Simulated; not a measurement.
Calculated ¹¹⁹Sn Mössbauer parameters for CaSnP4O12

Cell: a Materials Project structure (computed, not necessarily an observed phase), taken as it stands.

Space group C2/c (No. 15); a = 12.9796, b = 9.0144, c = 11.1380 Å, β = 120.80°.

```
site  Wyckoff  site symmetry       x       y       z
  Ca       4e              2  0.5000  0.4763  0.2500
  Sn       4c             -1  0.2500  0.7500  0.5000
  P5       8f              1  0.6867  0.0059  0.1866
  P9       8f              1  0.5127  0.2269  0.9857
 O13       8f              1  0.5783  0.8884  0.1334
 O17       8f              1  0.6342  0.1310  0.0654
 O21       8f              1  0.7112  0.0659  0.3231
 O25       8f              1  0.7906  0.9367  0.1803
 O29       8f              1  0.4688  0.2642  0.0851
 O33       8f              1  0.5343  0.3500  0.9126
```

One atom of each set is listed; the run and its k-mesh use a cell of 36 atoms with edges of 7.90, 7.90, 11.14 Å.

Method: Kohn–Sham DFT, r2SCAN, plane waves and PAW, scalar-relativistic, 500 eV cutoff, Γ-centred 3×3×2 k-points, Fermi–Dirac smearing 0.02 eV.

Isomer shifts (against SnO₂) follow from the electron density at the nucleus, δ = α(ρ − ρ₀), with α = 0.093 mm s⁻¹ a₀³ and ρ₀ = 183072.84 a₀⁻³ from a line fitted to 8 measured compounds at this level of theory (rms miss 0.14 mm/s). ΔE_Q = ½eQV_zz(1 + η²/3)^½ with Q = -0.132 b for the 23.9 keV state.

Problem. Where do the absorption lines lie?

Solution. Sn (2 atoms a cell): δ = 4.66, |ΔE_Q| = 0.24 mm/s, a doublet too narrow to resolve, seen as one line at 4.66 mm/s.

The largest force is 0.6 eV/Å, so the atoms aren't at the calculated equilibrium and relaxing them would move these values. Without spin–orbit coupling (the program notes it for Sn) the gradients can shift by some per cent, and by up to a factor of two, as the program warns. With these PAW files V_zz is typically within 2 to 3 % of all-electron values, but misses above 10 % occur on Sn. Shifts outside the range of the fitted compounds (-0.5 to 3.2 mm/s for Sn) are extrapolations.

Timing: the run behind this (36 atoms in its input) took 3.2 min of wall time on one thread of Arm Neoverse V1. The command was `dft run input.yaml --threads 1 --pin off --max-ram 2560MiB --backend cpu --events-out ev --progress --plain --runs-dir out`. The host was shared, and the program was a development build.
